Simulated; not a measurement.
**RaRh in the CsCl-type structure**

Computed with an electronic-structure code (plane waves, PAW, 600 eV cutoff): PBEsol, scalar-relativistic, no spin polarisation, Γ-centred 8×8×8 mesh, 0.05 eV Gaussian smearing; PAW files: the program's generated set soft_2.

```
CELL_PARAMETERS angstrom
4.04903 0.00000 0.00000
0.00000 4.04903 0.00000
0.00000 0.00000 4.04903
ATOMIC_POSITIONS crystal
Ra 0.00000 0.00000 0.00000
Rh 0.50000 0.50000 0.50000
```

The structure was built from a prototype; whether the compound forms in it isn't claimed.

The pressure at this geometry is -6.8 GPa.

**Question.** Which orbitals carry the states at the Fermi level, and how many states are there?

**Answer.** Within 0.1 eV of it: Rh 4d 63 %, Rh 5s 24 %, Ra 7s 11 % (shares among the projected shells; no valence p shell of Rh is among them; no valence p shell of Ra is among them). The density of states at the Fermi level is about 1.8 states/eV per cell, averaged over 0.3 eV.

Density of states (tetrahedra, averaged over 0.5 eV; states/eV per cell of 2 atoms; energy in eV from the Fermi level; projections on Löwdin-orthogonalised atomic orbitals, summed over sites):

```
    E  total  Rh 4d  Rh 5s  Ra 7s  Ra 6p
-3.10    0.1    0.0    0.0    0.0    0.0
-2.60    0.2    0.0    0.1    0.1    0.0
-2.10    0.4    0.1    0.1    0.2    0.0
-1.60    2.3    1.2    0.6    0.3    0.1
-1.10    6.3    5.1    0.4    0.4    0.0
-0.60   10.5    9.7    0.3    0.1    0.1
-0.10    2.6    1.9    0.4    0.2    0.1
 0.40    1.6    0.7    0.6    0.1    0.0
 0.90    0.5    0.1    0.1    0.1    0.0
 1.40    1.2    0.2    0.1    0.4    0.0
 1.90    1.7    0.2    0.2    0.5    0.0
 2.40    1.4    0.1    0.1    0.2    0.0
 2.90    2.3    0.1    0.1    0.1    0.0
 3.40    1.7    0.1    0.0    0.0    0.0
```

The calculation's cell holds 37 valence electrons, an odd number. Without magnetic order each band takes two, so one stays part-filled and the crystal must be a metal. (Only strong correlation, outside this picture, could make a Mott insulator of it.)

No spin–orbit coupling, a notable omission for heavy elements.

Cost: the PBEsol single point behind this (2 atoms in its input) took 6.2 s of wall time on 4 threads (processor not recorded). The program was a development build.
